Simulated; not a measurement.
Two states of FeP

```
Fe P
1.0
     0.00000    2.56190    2.56190
     2.56190    0.00000    2.56190
     2.56190    2.56190    0.00000
Fe P
1 1
Direct
  0.00000 0.00000 0.00000
  0.50000 0.50000 0.50000
```

Method: r2SCAN, with U_eff = 2.9 eV on Fe d (all-electron-ortho-atomic projectors); PAW, plane waves to 500 eV, 8×8×8 Γ-centred mesh, gaussian occupations (width 0.0443 eV), atoms fixed.

State A: Fe1 up (collinear spin). State B: Fe1 down (collinear spin).

**Question.** Compare the two self-consistent states.

**Answer.** State A is lower by 67.3 meV an atom at zero smearing.

```json
{"state": "A", "free energy (meV/atom)": "0.0", "largest moment in a small sphere (μB)": "3.34", "net moment (μB/cell)": "3.06", "gap on mesh (eV)": "metal", "pressure (GPa)": "-5.2", "largest force (eV/Å)": "0.00"}
{"state": "B", "free energy (meV/atom)": "67.0", "largest moment in a small sphere (μB)": "3.37", "net moment (μB/cell)": "3.54", "gap on mesh (eV)": "metal", "pressure (GPa)": "-4.8", "largest force (eV/Å)": "0.00"}
```

Origin: a known structure type with other elements, at an estimated volume, so it need not be a known compound.

Of two timed runs behind this (inputs of 2 atoms), the shorter took 32 s of wall time and the longer 2.2 min, on one thread of Intel Xeon Platinum 8259CL (Skylake/Cascade Lake). Launch command: `dft run input.yaml --threads 1 --pin off --max-ram 2560MiB --backend cpu --events-out ev --progress --plain --runs-dir out`. The hosts were shared, and the program was a development build.
